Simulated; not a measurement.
A plane-wave DFT run (scalar-relativistic PAW potentials unless the input names others): input and command.

```yaml
crystal:
  lattice:
    - [-2.0197889985, 2.0197889985, 3.9962662003]
    - [2.0197889985, -2.0197889985, 3.9962662003]
    - [2.0197889985, 2.0197889985, -3.9962662003]
  atoms:
    - { symbol: V, position: [1.0, 1.0, 1.0], spin: 1.05 }
    - { symbol: Pt, position: [0.5, 0.5, 0.0] }
    - { symbol: Pt, position: [0.75, 0.25, 0.5] }
    - { symbol: Pt, position: [0.25, 0.75, 0.5] }
    - { symbol: H, position: [0.0, 0.5, 0.5] }
    - { symbol: H, position: [0.5, 0.0, 0.5] }
basis:
  ecutwfc: 420
kpoints:
  mp_grid: { grid: [10, 10, 10] }
hamiltonian:
  xc: pbe
scf:
  occupations: { method: gaussian, width: 0.1 }
  mixing: { algorithm: anderson, beta: 0.005, ndim: 1 }
  max_iter: 60
output:
  forces: true
  eigenvalues: true
  stress: true
magnetization:
  spin_polarized: true
relax:
  adjacent_minimum: "off"
  f_tol: 0.025
  max_steps: 70
  cell: { stress_tol: 0.12 }
```

```bash
dft run input.yaml --threads 2 --pin off --max-ram 5120MiB --backend cpu --events-out ev --progress --plain --runs-dir out
```

Abridged log:
```
The last accepted step is kept in <dir> (removed where the run ends without a failure and the disk answers)
Pseudopotentials: kind: paw
Pseudopotential: V, paw, valence charge 13, recommended cutoff 420 eV (normal)
Pseudopotential: Pt, paw, valence charge 18, recommended cutoff 420 eV (normal)
Pseudopotential: H, paw, valence charge 1, recommended cutoff 420 eV (normal)
Functional definition: PBE
Crystal: 6 atoms, lattice volume = 65.212 Å³
Basis set: ecut = 420 eV, 1289 PW (Γ), exchange–correlation on 72×72×72 points (8 copies of the dense FFT grid, shifted against one another)
Bands: 43, of which v1, the nominal top of the filled ones, is band 35 counted from 1 (34 counted from 0)
Symmetry: 16 space group operations
Space group: I4/mmm (ITA 139), of the structure as read, at distance tolerance 4.0e-5 Å
Magnetic group: BNS 139.531 (UNI 1191), of the structure as read, at distance tolerance 4.0e-5 Å
k-points: 102 of 1000
Initial density: superposition of atomic densities (chi_scale 0.1, normalization cell, long waves kept (reshape's long-wave potential 0.00 eV rms))
Starting moments: Σ|m| = 1.05 μB on 1 of 6 sites
Initial wavefunctions: pseudopotential atomic-orbital guess
Functional: x = pbe(κ = 0.804, μ = 0.21951497), c = pbe(β = 0.06672455)
SCF iter   1: F=—  HF=-40516.697942 eV  |F-HF|=—  |Δ(HF+E_count)|=         —  Δρ=7.46e-2 (↑7.46e-2 ↓7.26e-2) dr2=2.28e1  dr2_m=2.07e-2  M=0.862 μB ∫|m|=1.130 μB  β_m=0.02  ethr=3.10e-3  ⟨swp⟩=5.3  Hψ=27539  notcnv=0  defer=2
Mixer restart at iter 1: flushing history
spin=Collinear: Kerker preconditioning applied to the charge; magnetization (m = ρ↑ − ρ↓) channel mixes plain (no charge-response kernel on spin).
SCF iter   2: F=—  HF=-40516.678373 eV  |F-HF|=—  |Δ(HF+E_count)|=   1.96e-2  Δρ=7.41e-2 (↑7.41e-2 ↓7.21e-2) dr2=2.25e1  dr2_m=2.03e-2  M=0.865 μB ∫|m|=1.135 μB  β_m=0.02  ethr=3.10e-3  ⟨swp⟩=1.0  Hψ=10404  notcnv=0  defer=2
SCF iter   3: F=—  HF=-40516.651354 eV  |F-HF|=—  |Δ(HF+E_count)|=   2.70e-2  Δρ=7.35e-2 (↑7.35e-2 ↓7.16e-2) dr2=2.22e1  dr2_m=1.96e-2  M=0.864 μB ∫|m|=1.133 μB  β_m=0.02  ethr=3.10e-3  ⟨swp⟩=1.0  Hψ=8772  notcnv=0  defer=2
SCF iter   4: F=—  HF=-40516.624312 eV  |F-HF|=—  |Δ(HF+E_count)|=   2.70e-2  Δρ=7.29e-2 (↑7.29e-2 ↓7.11e-2) dr2=2.19e1  dr2_m=1.90e-2  M=0.863 μB ∫|m|=1.132 μB  β_m=0.02  ethr=3.10e-3  ⟨swp⟩=1.0  Hψ=8772  notcnv=0  defer=2
SCF iter   5: F=—  HF=-40516.597487 eV  |F-HF|=—  |Δ(HF+E_count)|=   2.68e-2  Δρ=7.23e-2 (↑7.23e-2 ↓7.06e-2) dr2=2.15e1  dr2_m=1.85e-2  M=0.863 μB ∫|m|=1.131 μB  β_m=0.02  ethr=3.10e-3  ⟨swp⟩=1.0  Hψ=8772  notcnv=0  defer=2
SCF iter   6: F=—  HF=-40516.570861 eV  |F-HF|=—  |Δ(HF+E_count)|=   2.66e-2  Δρ=7.18e-2 (↑7.18e-2 ↓7.01e-2) dr2=2.12e1  dr2_m=1.80e-2  M=0.864 μB ∫|m|=1.132 μB  β_m=0.02  ethr=3.10e-3  ⟨swp⟩=1.0  Hψ=8772  notcnv=0  defer=2
SCF iter   7: F=—  HF=-40516.553177 eV  |F-HF|=—  |Δ(HF+E_count)|=         —  Δρ=7.23e-2 (↑6.89e-2 ↓7.23e-2) dr2=2.09e1  dr2_m=3.70e-2  M=0.690 μB ∫|m|=0.929 μB  β_m=0.02  ethr=3.10e-3  ⟨swp⟩=1.0  Hψ=8772  notcnv=0  defer=2
Mixer restart at iter 7: flushing history
SCF iter   8: F=—  HF=-40516.526259 eV  |F-HF|=—  |Δ(HF+E_count)|=   2.69e-2  Δρ=7.17e-2 (↑6.84e-2 ↓7.17e-2) dr2=2.06e1  dr2_m=3.51e-2  M=0.694 μB ∫|m|=0.934 μB  β_m=0.02  ethr=3.10e-3  ⟨swp⟩=1.0  Hψ=8772  notcnv=0  defer=4
   ...
SCF iter  53: F=—  HF=-40515.544612 eV  |F-HF|=—  |Δ(HF+E_count)|=   1.75e-2  Δρ=5.07e-2 (↑5.07e-2 ↓4.91e-2) dr2=1.09e1  dr2_m=7.90e-3  M=0.912 μB ∫|m|=1.165 μB  β_m=0.02  ethr=3.10e-3  ⟨swp⟩=1.0  Hψ=8828  notcnv=0  defer=499
SCF iter  54: F=—  HF=-40515.527309 eV  |F-HF|=—  |Δ(HF+E_count)|=   1.73e-2  Δρ=5.03e-2 (↑5.03e-2 ↓4.87e-2) dr2=1.08e1  dr2_m=7.90e-3  M=0.915 μB ∫|m|=1.169 μB  β_m=0.02  ethr=3.10e-3  ⟨swp⟩=1.0  Hψ=8837  notcnv=0  defer=498
SCF iter  55: F=—  HF=-40515.510190 eV  |F-HF|=—  |Δ(HF+E_count)|=   1.71e-2  Δρ=5.00e-2 (↑5.00e-2 ↓4.84e-2) dr2=1.06e1  dr2_m=7.90e-3  M=0.918 μB ∫|m|=1.173 μB  β_m=0.02  ethr=3.10e-3  ⟨swp⟩=1.0  Hψ=8828  notcnv=0  defer=498
SCF iter  56: F=—  HF=-40515.493237 eV  |F-HF|=—  |Δ(HF+E_count)|=   1.70e-2  Δρ=4.96e-2 (↑4.96e-2 ↓4.80e-2) dr2=1.05e1  dr2_m=7.90e-3  M=0.922 μB ∫|m|=1.176 μB  β_m=0.02  ethr=3.10e-3  ⟨swp⟩=1.0  Hψ=8836  notcnv=0  defer=500
SCF iter  57: F=—  HF=-40515.476467 eV  |F-HF|=—  |Δ(HF+E_count)|=   1.68e-2  Δρ=4.93e-2 (↑4.93e-2 ↓4.76e-2) dr2=1.04e1  dr2_m=7.90e-3  M=0.925 μB ∫|m|=1.179 μB  β_m=0.02  ethr=3.10e-3  ⟨swp⟩=1.0  Hψ=8813  notcnv=0  defer=499
SCF iter  58: F=—  HF=-40515.459404 eV  |F-HF|=—  |Δ(HF+E_count)|=   1.71e-2  Δρ=4.89e-2 (↑4.89e-2 ↓4.73e-2) dr2=1.02e1  dr2_m=7.95e-3  M=0.928 μB ∫|m|=1.183 μB  β_m=0.02  ethr=3.10e-3  ⟨swp⟩=6.0  Hψ=38440  notcnv=0
SCF iter  59: F=—  HF=-40515.442968 eV  |F-HF|=—  |Δ(HF+E_count)|=   1.64e-2  Δρ=4.86e-2 (↑4.86e-2 ↓4.69e-2) dr2=1.01e1  dr2_m=7.96e-3  M=0.932 μB ∫|m|=1.187 μB  β_m=0.02  ethr=3.10e-3  ⟨swp⟩=3.0  Hψ=36433  notcnv=0
SCF iter  60: F=—  HF=-40515.426697 eV  |F-HF|=—  |Δ(HF+E_count)|=   1.63e-2  Δρ=4.83e-2 (↑4.83e-2 ↓4.66e-2) dr2=9.94e0  dr2_m=7.98e-3  M=0.935 μB ∫|m|=1.190 μB  β_m=0.02  ethr=3.10e-3  ⟨swp⟩=3.0  Hψ=36448  notcnv=0
```

Task: Find the fault.

Result: The fault is mixing far too weak (scf.mixing: not typed → {"algorithm": "anderson", "beta": 0.005, "ndim": 1}, the first being the value of the sound run). Setting it back cures it. The log, from which this was withheld above, says: «Error: did not converge after 60 iterations: dr2 = 9.94e0 (threshold 1.00e-7), under the density mixer `anderson`; raise `scf.max_iter`, which need not help a stalled SCF, or adjust the mixing (`scf.mixing`) or, under a smearing, its width (`scf.occupations.width`, in either direction: another width is another result); this SCF holds its density and magnetisation to the symmetry operations that it keeps …» The run stopped without converging. A reference run from the same start on usual settings converged, and the end of its own relaxation has pressure 0.00 GPa, largest force 0.000 eV/Å, no gap on the mesh.

The run took 80 s on 2 threads of Arm Neoverse V1, with other jobs on the host, peak memory 0.64 GiB.